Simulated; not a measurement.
RaSi3 (AuCu3-type structure)

Method: PBE, scalar-relativistic; no spin polarisation; PAW, 600 eV, Γ-centred 8×8×8 mesh, 0.05 eV Gaussian smearing; PAW files: the program's generated set soft_2.

Space group Pm-3m (No. 221). a = 4.622 Å, b = 4.622 Å, c = 4.622 Å, α = 90.00°, β = 90.00°, γ = 90.00°
```csv
atom,site,symmetry,x,y,z
Ra,1a,m-3m,0.0000,0.0000,0.0000
Si,3c,4/mm.m,0.0000,0.5000,0.5000
```

This is a trial structure made by placing the elements on a prototype's sites, so it needn't be the stable form.

The cell above was scaled in volume, its shape and atoms being fixed by the lattice's symmetry. Energies are counted from the cell above.

Cell and atoms are those of this level's equilibrium.

| V (Å³/atom) | ΔE (meV/atom) | P from the stress (GPa) |
| --- | --- | --- |
| 23.324 | 12.13 | 2.99 |
| 23.695 | 6.25 | 2.09 |
| 24.188 | 1.52 | 0.99 |
| 24.682 | 0.00 | 0.01 |
| 25.176 | 1.36 | -0.87 |
| 25.669 | 5.31 | -1.67 |
| 26.410 | 15.50 | -2.71 |
| 27.150 | 30.14 | -3.60 |

**Question.** Do the energies and the pressures agree? Compare −ΔE/ΔV between neighbouring points (1 meV/Å³ = 0.1602 GPa) with the mean of their pressures.

**Answer.** 
```json
{"interval (Å³/atom)": "23.32 to 23.69", "−ΔE/ΔV (GPa)": "2.5", "mean P (GPa)": "2.5"}
{"interval (Å³/atom)": "23.69 to 24.19", "−ΔE/ΔV (GPa)": "1.5", "mean P (GPa)": "1.5"}
{"interval (Å³/atom)": "24.19 to 24.68", "−ΔE/ΔV (GPa)": "0.5", "mean P (GPa)": "0.5"}
{"interval (Å³/atom)": "24.68 to 25.18", "−ΔE/ΔV (GPa)": "-0.4", "mean P (GPa)": "-0.4"}
{"interval (Å³/atom)": "25.18 to 25.67", "−ΔE/ΔV (GPa)": "-1.3", "mean P (GPa)": "-1.3"}
{"interval (Å³/atom)": "25.67 to 26.41", "−ΔE/ΔV (GPa)": "-2.2", "mean P (GPa)": "-2.2"}
{"interval (Å³/atom)": "26.41 to 27.15", "−ΔE/ΔV (GPa)": "-3.2", "mean P (GPa)": "-3.2"}
```
They differ by 0.02 GPa at most.

**Question.** What do the two routes give for V0, B0 and B0′?

**Answer.** A third-order Birch–Murnaghan fit of the energies: V0 = 24.69 Å³/atom, B0 = 47 GPa, B0′ = 4.4. A polynomial of P in ln V, with B = −dP/d ln V at P = 0: V0 = 24.69 Å³/atom, B0 = 47 GPa, B0′ = 4.3.

B0·V0 = 46.7 GPa × 24.69 Å³ = 7.19 eV/atom sets the scale: near the minimum ΔE ≈ ½ B0 V0 x², with x = V/V0 − 1, and a pressure of 0.5 GPa squeezes the volume by about 1 %. At the ends of the curve: x = −5.5 % predicts 10.9 meV/atom and the run gives 12.1; x = +10.0 % predicts 35.8 meV/atom and the run gives 30.1. The lopsidedness is anharmonic: atoms resist being pushed together more than being pulled apart.

No spin–orbit coupling, a notable omission for heavy elements. A displaced or strained copy of the relaxed cell lay 1.7 meV/atom lower, so the structure isn't a true minimum at this level, unless the mesh, which matters in a metal, makes it so.

Run times: 9 of the runs behind this (PBE single point; inputs of 4 atoms) took 5.6 to 34 s of wall time each (median 6.7 s), on 2 threads (processor not recorded). The program was a development build.
